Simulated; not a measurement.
A relaxation computed with an electronic-structure code, from input to last step.

```yaml
crystal:
  lattice:
    - [-2.3012258754, 2.3012258754, 5.5589008385]
    - [2.3012258754, -2.3012258754, 5.5589008385]
    - [2.3012258754, 2.3012258754, -5.5589008385]
  atoms:
    - { symbol: Ba, position: [0.0, 0.0, 0.0] }
    - { symbol: Cd, position: [0.75, 0.25, 0.5] }
    - { symbol: Cd, position: [0.25, 0.75, 0.5] }
    - { symbol: Ge, position: [0.386668514, 0.386668514, 0.0] }
    - { symbol: Ge, position: [0.613331486, 0.613331486, 0.0] }
basis:
  ecutwfc: 420
kpoints:
  mp_grid: { grid: [10, 10, 10] }
hamiltonian:
  xc: pbesol
scf:
  occupations: { method: gaussian, width: 0.1 }
output:
  forces: true
  stress: true
  eigenvalues: true
relax:
  adjacent_minimum: "off"
  f_tol: 0.01
  max_steps: 30
  cell: { stress_tol: 0.1, fix: [volume] }
```

```bash
dft run input.yaml --threads 1 --pin off --max-ram 2560MiB --backend cpu --events-out ev --progress --plain --runs-dir out
```

Theory: DFT PBEsol, scalar-relativistic, plane waves, PAW.

The volume is held at 0.97 times that of the relaxed cell.

Of 3 frames 2 are shown, positions in Å and forces in eV/Å; the SCF threshold varies from step to step. Steps run on the plane waves of an earlier cell, with a Pulay correction in the pressure. The basis is chosen afresh for the last frame, the zero of the energies, and at times for earlier ones too; energy and pressure can step there, also at an unchanged geometry. Where two frames share a geometry here, they differ by under 2 meV/atom and 0.3 GPa.

```xyz
5
Lattice="-2.3012 2.3012 5.5589 2.3012 -2.3012 5.5589 2.3012 2.3012 -5.5589" Properties=species:S:1:pos:R:3:forces:R:3 pbc="T T T" step=1 free_energy_over_end_meV_per_atom=0.00 pressure_GPa=1.74
Ba    0.0000    0.0000    0.0000    0.0000    0.0000    0.0000
Cd    0.0000    2.3012    2.7795    0.0000    0.0000    0.0000
Cd    2.3012    0.0000    2.7795    0.0000    0.0000    0.0000
Ge    0.0000    0.0000    4.2989    0.0000    0.0000    0.0164
Ge    0.0000    0.0000    6.8189    0.0000    0.0000   -0.0164
5
Lattice="-2.3010 2.3010 5.5600 2.3010 -2.3010 5.5600 2.3010 2.3010 -5.5600" Properties=species:S:1:pos:R:3:forces:R:3 pbc="T T T" step=3 free_energy_over_end_meV_per_atom=0.00 pressure_GPa=1.74
Ba    0.0000    0.0000    0.0000    0.0000    0.0000    0.0000
Cd    0.0000    2.3010    2.7800    0.0000    0.0000    0.0000
Cd    2.3010    0.0000    2.7800    0.0000    0.0000    0.0000
Ge    0.0000    0.0000    4.3011    0.0000    0.0000    0.0008
Ge    0.0000    0.0000    6.8189    0.0000    0.0000   -0.0008
```

It took 3 min on 1 thread of AMD EPYC 7571, with other jobs on the host, peak memory 0.75 GiB.